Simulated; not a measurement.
Ti3C2F2:
```
CELL_PARAMETERS angstrom
      3.07488     0.00000     0.00000
     -1.53744     2.66293     0.00000
      0.00000     0.00000    41.00000
ATOMIC_POSITIONS crystal
  F  0.00000 0.00000 0.41202
  Ti 0.33333 0.66667 0.44261
  C  0.66667 0.33333 0.46861
  Ti 0.00000 0.00000 0.50000
  C  0.33333 0.66667 0.53139
  Ti 0.66667 0.33333 0.55739
  F  0.00000 0.00000 0.58798
```
The layer is periodic in x and y and isolated along z.

In-plane strain on the PBE-relaxed layer, atoms relaxed; DFT-PBE with PAW potentials. Strained cells keep their symmetry and size, so buckling under compression is not allowed; words on stability below refer to the unstrained layer.

| strain x / y (%) | ΔE (meV/atom) | tension xx (N/m) | tension yy (N/m) | thickness (Å) | work function (eV) |
|---|---|---|---|---|---|
| -4 / -4 | 47.5 | -17.31 | -17.31 | 7.43 | 4.72 |
| -2 / -2 | [?] | [?] | [?] | [?] | [?] |
| -1 / 0 | [?] | [?] | [?] | [?] | [?] |
| 0 / 0 | 0.0 | -0.01 | -0.01 | 7.21 | 4.72 |
| 1 / 0 | 1.1 | 3.06 | 0.75 | 7.19 | 4.73 |
| 2 / 2 | 11.0 | 7.25 | 7.25 | 7.13 | 4.76 |
| 4 / 4 | 42.4 | 13.44 | 13.44 | 7.04 | 4.82 |

### Question
Some entries are withheld; supply them.

### Answer

- -2 / -2, ΔE (meV/atom): 11.7
- -2 / -2, tension xx (N/m): -8.26
- -2 / -2, tension yy (N/m): -8.26
- -2 / -2, thickness (Å): 7.31
- -2 / -2, work function (eV): 4.69
- -1 / 0, ΔE (meV/atom): 1.2
- -1 / 0, tension xx (N/m): -3.21
- -1 / 0, tension yy (N/m): -0.78
- -1 / 0, thickness (Å): 7.24
- -1 / 0, work function (eV): 4.70

Space group P-3m1 (M3X2T2 MXene-type). The layer was typed in or built on a layer type; whether it exists free-standing was not checked. Symmetry was held in the PBE relaxation; its stability against distortions is not shown here. The run is not spin-polarised.

Potentials: the later of the program's two PAW sets.
